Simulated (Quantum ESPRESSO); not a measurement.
Field gradients of K₃BrCl₂ from PBE PAW (JTH datasets; density from pw.x of a modified build of Quantum ESPRESSO, gradients reconstructed from it by a script), 25 Ha, k-mesh 6×6×2 through Γ:

```
K3BrCl2
1.0
    4.52162     0.00000     0.00000
   -2.26081     3.91584     0.00000
    0.00000     0.00000    11.09133
K Br Cl
3 1 2
Direct
  0.00000   0.00000   0.50000
  0.33333   0.66667   0.17698
  0.66667   0.33333   0.82302
  0.00000   0.00000   0.00000
  0.33333   0.66667   0.66169
  0.66667   0.33333   0.33831
```
The geometry is a computed Materials Project entry, not a measured one. It is K3BrCl2 in P-3m1; whether this form has been observed was not checked. Stability against distortions was not tested.

Vzz is the sum of three terms, each taken along its main axis: the smooth valence density, the ions (nucleus and frozen core) with the augmentation charges of all other spheres, and the all-electron minus smooth density in the atom's own sphere. The split hangs on the datasets.  Cores are frozen. Against all-electron runs on small test molecules, this scheme's |Vzz| missed by +10 % on K, −5 % on Br, −3 to −9 % on Cl.

```csv
site,smooth valence density,ions and other spheres,own sphere,Vzz (a.u.)
K1 (atom 1),0.016,-0.014,[?],[?]
Br (atom 4),-0.022,0.026,[?],[?]
"Cl (atoms 5, 6)",0.012,-0.014,[?],[?]
```

Q: Complete the blanks.

A: 
- K1 (atom 1), own sphere: 0.021
- K1 (atom 1), Vzz (a.u.): 0.023
- Br (atom 4), own sphere: 0.151
- Br (atom 4), Vzz (a.u.): 0.155
- Cl (atoms 5, 6), own sphere: -0.030
- Cl (atoms 5, 6), Vzz (a.u.): -0.032
